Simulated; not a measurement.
TiO (rock salt), relaxed with PBEsol (plane waves, PAW): a = 4.2237 Å, b = 4.2237 Å, c = 4.2237 Å, α = 90.00°, β = 90.00°, γ = 90.00°.

| Item | Value |
|---|---|
| ΔH_f (eV/atom) | -2.41 |
| B₀ by P(V) fit (GPa) | 248 |

Question: The same phase is relaxed and computed with PBE in the same code. What are the cell and these values now?

Answer: a = b = c = 4.281 Å, α = β = γ = 90.00°.

- ΔH_f (eV/atom) = -2.26
- B₀ by P(V) fit (GPa) = 222

Standing as an ambient phase not checked: TiO, rock salt. All cells were relaxed under the symmetry of their starts (and spin orders); stability against distortions was not tested throughout. Rows with no word on spin ran without spin polarisation.

Potentials: the later of the program's two PAW sets.

The program is a plane-wave DFT code.

Formation energies count from the lowest solids of the elements computed at the same level, not from gases.
